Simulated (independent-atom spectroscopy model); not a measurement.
Simulated ion backscattering from a thin film (Rutherford cross sections with L'Ecuyer screening, mean atomic weights, no energy loss or resonances); ideal resolution, and atoms about as light as the ion give no peak. Conditions: 2 MeV ⁴He ions, scattering angle 120°.

Problem. Every element of the compound shows at least one peak. Which elements are present, and in what ratio?

| energy (keV) | relative intensity |
| --- | --- |
| 927 | 14.4 |
| 1607 | 100.0 |

In this model the signal per atom, relative to the largest, is 0.0960 for the peak at 927, 1.00 for the peak at 1607.

Solution. Mn₂O₃. Assignments: 927 O, 1607 Mn. Intensity over signal per atom gives O 14.4/0.0960 ≈ 150, Mn 100.0/1.00 ≈ 100, in the ratio 3 : 2.
